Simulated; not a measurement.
CaF₂:
Space group Pmc2₁ (No. 26); a = 3.391 Å, b = 4.045 Å, c = 5.775 Å, α = 90.00°, β = 90.00°, γ = 90.00°

```tsv
atom	site	symmetry	x	y	z
Ca	2a	m..	0.0000	0.1442	0.7022
F	2b	m..	0.5000	0.0914	0.9798
F	2a	m..	0.0000	0.3670	0.3510
```

Relaxed at zero pressure with the unnamed program at the LDA level (PAW).

Problem. The volume is lowered by 9 % and shape and atoms relax at that volume. What pressure results, and how do the axes share the change?

Solution. 9.1 GPa; a -4.7 %, b -2.3 %, c -2.3 %; the energy rises by 32 meV/atom.

Problem. The gap sampled on the k-mesh is 6.27 eV before. And after?

Solution. 6.34 eV.

Problem. Give the new structure.

Solution. 
Space group Pmc2₁ (No. 26); a = 3.2315 Å, b = 3.9529 Å, c = 5.6439 Å, α = β = γ = 90.00°

```
atom  site  symmetry       x       y       z
----  ----  --------  ------  ------  ------
Ca      2a       m..  0.0000  0.1492  0.7007
F       2b       m..  0.5000  0.1105  0.9839
F       2a       m..  0.0000  0.3618  0.3483
```

The phase is kept; no other phase was compared at this pressure.

Space group Pmc2_1. The first step of the workflow began from a Materials Project structure, measured or hypothetical; the Crystallography Open Database copy checked does not list it. It is not the phase usual at ambient conditions (space group No. 225). The LDA relaxation kept the symmetry of its start; whether a distortion lowers the energy is not shown.

Potentials: the later of the program's two PAW sets.
